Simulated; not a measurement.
SrZrO$_{3}$ in space group R3c (No. 161; Sr on 6a, Zr on 6a, O on 18b), PBEsol in a plane-wave PAW code. The conduction-band minimum lies at Γ, with 1 equivalent valley. Second derivatives d²E/dk² of the lowest band at one valley (eV·Å²), along Cartesian directions:

```tsv
direction	d²E/dk²
[100]	8.888
[010]	8.888
[001]	10.78
[110]	8.888
[101]	9.798
[011]	9.776
```

### Question
Find the principal effective masses, the density-of-states mass and the conductivity mass.

### Answer
Off-diagonal terms follow from H_xy = H[110] − (H_xx + H_yy)/2, and m*/mₑ = 7.620 eV·Å² over each eigenvalue: 0.71, 0.86, 0.86. One valley's DOS mass (m₁m₂m₃)^(1/3) = 0.80, conductivity mass 3/(Σ 1/mᵢ) = 0.80 mₑ.

### Question
What effective density of states Nc follows at 300 K for parabolic valleys?

### Answer
Nc = 2.509e19 × 1 × (0.80)^(3/2) ≈ 1.8e19 cm⁻³.

### Question
With the computed static dielectric constant 77.8 (mean of the diagonal), estimate a hydrogenic donor's binding energy and radius.

### Answer
E = 13.606 eV × 0.80/77.8² ≈ 1.8 meV; a = 0.529 Å × ε/m* ≈ 51 Å. Semilocal masses tend to be too small where the gap is.

The start of the workflow was typed in or built on a structure type; neither database checked (COD, Materials Project) lists it. COD files the formula under space group No. 62, 63, 221, so this cell is another polymorph or a model. Whether it is the stable phase at ambient conditions was not checked. The cell was relaxed with PBEsol under the symmetry of its start; phonons on a q-mesh show no instability. The run is not spin-polarised. Spin–orbit coupling is left out wherever it is not named.

Potentials: the earlier of the program's two PAW sets. The files were generated under PBE; for other functionals the program regenerates the frozen cores, and for LDA and PBEsol the local potential too.
